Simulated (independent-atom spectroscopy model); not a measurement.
Calculated thin-foil intensities (RBEB ionisation, xraylib yields and rates) for an ideal detector. Only a fixed set of main lines is modelled (Kα, Kβ; from Sc Lℓ, Lη, Lα, Lβ1-4,6,15, Lγ1-3; from Gd Mα and Mβ, which are rough), and Siegbahn partners within 80 eV are merged at their weighted mean. Lines under 0.5 % are left out. Conditions: 200 keV beam, spectrum up to 20 keV.

Q: Every element of the compound shows at least one peak. Which elements are present, and in what ratio?

```
energy (keV)  relative intensity
       1.686                 1.9
       1.740               100.0
       1.762                0.70
       1.836                 2.8
       1.922                48.2
       1.996                20.6
       2.068                 3.1
       2.377                 2.8
       2.519                0.82
       2.696                74.2
       2.834                27.0
       2.906                 6.3
       2.923                0.51
       3.001                 5.0
       3.144                 1.8
       3.364                 1.1
      14.933                26.8
      16.734                 4.3
      17.013                0.59
```

In this model the signal per atom, relative to the largest, is 0.975 for the peak at 1.922, 0.808 for the peak at 1.740, 1.00 for the peak at 2.696.

A: Y₂Si₅Rh₃. Assignments: 1.686 Y Lℓ, 1.740 Si Kα1,2, 1.762 Y Lη, 1.836 Si Kβ1,3, 1.922 Y Lα1,2, 1.996 Y Lβ1, 2.068 Y Lβ3,4, 2.377 Rh Lℓ, 2.519 Rh Lη, 2.696 Rh Lα1,2, 2.834 Rh Lβ1, 2.906 Rh Lβ3,4, 2.923 Rh Lβ6, 3.001 Rh Lβ2,15, 3.144 Rh Lγ1, 3.364 Rh Lγ2,3, 14.933 Y Kα1,2, 16.734 Y Kβ1,3, 17.013 Y Kβ2. Intensity over signal per atom gives Y 48.2/0.975 ≈ 49, Si 100.0/0.808 ≈ 120, Rh 74.2/1.00 ≈ 74, in the ratio 2 : 5 : 3.
